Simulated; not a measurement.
An input (plane waves, PAW) for CsCl-type AcSb that has something wrong with it:

```yaml
crystal:
  lattice:
    - [4.1031619196, 0.0, 0.0]
    - [0.0, 4.1031619196, 0.0]
    - [0.0, 0.0, 4.1031619196]
  atoms:
    - { symbol: Ac, position: [0.0, 0.0, 0.0] }
    - { symbol: Sb, position: [0.5, 0.5, 0.5] }
basis:
  ecutwfc: 600
  ecutrho_ratio: 5
kpoints:
  mp_grid: { grid: [8, 8, 8] }
hamiltonian:
  xc: r2scan
scf:
  max_iter: 60
output:
  forces: true
  stress: true
```

Launched as:
```sh
dft run input.yaml --threads 2 --pin off --max-ram 3072MiB --backend cpu --events-out ev --progress --plain --runs-dir out
```

Problem. What is wrong with it?

Solution. No occupation method. Against the sound input: scf.occupations: {"method": "gaussian", "width": 0.05} → null (the cap on iterations is only a precaution).

What the program printed:

```
Error: YAML parse error: `scf.occupations.method` is required: fixed only where the cell keeps a band gap throughout the run, explicit beside scf.occupations.values (under evaluate: without them), else a smearing such as fermi_dirac (scf.occupations.width is optional; its entry in the input reference gives the default)
```

The input was refused before any iteration. Run time: 0.01 s on 2 threads of Arm Neoverse V1, on a shared host, peak memory 0.06 GiB. The run before the change (r²SCAN, 600 eV, 8×8×8 mesh) gave:

| run | P (GPa) | gap on the mesh (eV) | cell moment (μB) | largest force component (eV/Å) |
| --- | --- | --- | --- | --- |
| sound | 0.0 | metal | – | 0.000 |

The structure was built from a prototype; whether the compound forms in it isn't claimed.
